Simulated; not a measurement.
**AcS in the CsCl-type structure**

Level of theory: DFT, PBE, scalar-relativistic, no spin polarisation; plane waves to 600 eV with PAW datasets, 10×10×10 k-mesh, Gaussian smearing of 0.05 eV. The datasets are the program's generated set soft_2.

```yaml
crystal:
  lattice:
    - [3.71263, 0.00000, 0.00000]
    - [0.00000, 3.71263, 0.00000]
    - [0.00000, 0.00000, 3.71263]
  atoms:
    - { symbol: Ac, position: [0.00000, 0.00000, 0.00000] }
    - { symbol: S, position: [0.50000, 0.50000, 0.50000] }
```

The cell came from substitution into a structure type; whether the compound takes it is for experiment to say.

The cell above was scaled in volume, its shape and atoms being fixed by the lattice's symmetry. Energies are counted from the cell above.

Cell and atoms are those of this level's equilibrium.

```json
{"V (Å³/atom)": "24.179", "ΔE (meV/atom)": "18.44", "P from the stress (GPa)": "4.41"}
{"V (Å³/atom)": "24.563", "ΔE (meV/atom)": "9.51", "P from the stress (GPa)": "3.08"}
{"V (Å³/atom)": "25.075", "ΔE (meV/atom)": "2.30", "P from the stress (GPa)": "1.46"}
{"V (Å³/atom)": "25.587", "ΔE (meV/atom)": "0.00", "P from the stress (GPa)": "0.00"}
{"V (Å³/atom)": "26.098", "ΔE (meV/atom)": "2.12", "P from the stress (GPa)": "-1.31"}
{"V (Å³/atom)": "26.610", "ΔE (meV/atom)": "8.22", "P from the stress (GPa)": "-2.49"}
{"V (Å³/atom)": "27.378", "ΔE (meV/atom)": "23.93", "P from the stress (GPa)": "-4.04"}
{"V (Å³/atom)": "28.145", "ΔE (meV/atom)": "46.51", "P from the stress (GPa)": "-5.37"}
```

Q: Do the energies and the pressures agree? Compare −ΔE/ΔV between neighbouring points (1 meV/Å³ = 0.1602 GPa) with the mean of their pressures.

A: 
```json
{"interval (Å³/atom)": "24.18 to 24.56", "−ΔE/ΔV (GPa)": "3.7", "mean P (GPa)": "3.7"}
{"interval (Å³/atom)": "24.56 to 25.07", "−ΔE/ΔV (GPa)": "2.3", "mean P (GPa)": "2.3"}
{"interval (Å³/atom)": "25.07 to 25.59", "−ΔE/ΔV (GPa)": "0.7", "mean P (GPa)": "0.7"}
{"interval (Å³/atom)": "25.59 to 26.10", "−ΔE/ΔV (GPa)": "-0.7", "mean P (GPa)": "-0.7"}
{"interval (Å³/atom)": "26.10 to 26.61", "−ΔE/ΔV (GPa)": "-1.9", "mean P (GPa)": "-1.9"}
{"interval (Å³/atom)": "26.61 to 27.38", "−ΔE/ΔV (GPa)": "-3.3", "mean P (GPa)": "-3.3"}
{"interval (Å³/atom)": "27.38 to 28.15", "−ΔE/ΔV (GPa)": "-4.7", "mean P (GPa)": "-4.7"}
```
They differ by 0.01 GPa at most.

Q: What do the two routes give for V0, B0 and B0′?

A: A third-order Birch–Murnaghan fit of the energies: V0 = 25.59 Å³/atom, B0 = 69 GPa, B0′ = 4.3. A polynomial of P in ln V, with B = −dP/d ln V at P = 0: V0 = 25.59 Å³/atom, B0 = 69 GPa, B0′ = 4.3.

B0·V0 = 69.0 GPa × 25.59 Å³ = 11.02 eV/atom sets the scale: near the minimum ΔE ≈ ½ B0 V0 x², with x = V/V0 − 1, and a pressure of 0.7 GPa squeezes the volume by about 1 %. At the ends of the curve: x = −5.5 % predicts 16.7 meV/atom and the run gives 18.4; x = +10.0 % predicts 55.0 meV/atom and the run gives 46.5. The lopsidedness is anharmonic: atoms resist being pushed together more than being pulled apart.

Spin–orbit coupling, which matters for such heavy elements, is left out. The cell is a metal with an odd number of electrons, and spin polarisation wasn't tried.

Cost: 8 of the runs behind this (PBE single point; inputs of 2 atoms) needed 6.2 to 40 s of wall time each (median 8.1 s), on 2 threads (processor not recorded). The program was a development build.
